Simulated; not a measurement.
# Stability test of a PtW3 cell

Level of theory: DFT PBE, scalar-relativistic, plane waves, PAW. Settings: cutoff 420 eV, Γ-centred mesh 12×12×12 on the computed 4-atom cell, Gaussian smearing of 0.10 eV; no spin polarisation.

The cell below (4 atoms, Pm-3m (No. 221)) is relaxed within its symmetry. It is a trial structure, and others of PtW3 can lie lower.

```xyz
4
Lattice="3.9873 0.0000 0.0000 0.0000 3.9873 0.0000 0.0000 0.0000 3.9873" Properties=species:S:1:pos:R:3 pbc="T T T"
Pt    0.0000    0.0000    0.0000
W     0.0000    1.9936    1.9936
W     1.9936    0.0000    1.9936
W     1.9936    1.9936    0.0000
```

For the test a repeat of it with 8 atoms was strained at random by about 1.5 %, the atoms were moved at random (σ = 0.15 Å), and all was relaxed without symmetry on a coarse k mesh of 6×6×4 with 0.1 eV smearing. The unmoved cell, run with the same settings, is the reference; differences of a few meV/atom aren't resolved.

Spin–orbit coupling is left out.

Problem. What happens?

Solution. It returns to Pm-3m (No. 221) at a loose tolerance of 0.1 Å, within 1 meV/atom of the reference. No instability shows in this cell, though one random start can't exclude a very soft mode.

Cost: 3 runs of about 8.6 core-minutes in all, on Arm Neoverse V1 (shared hosts).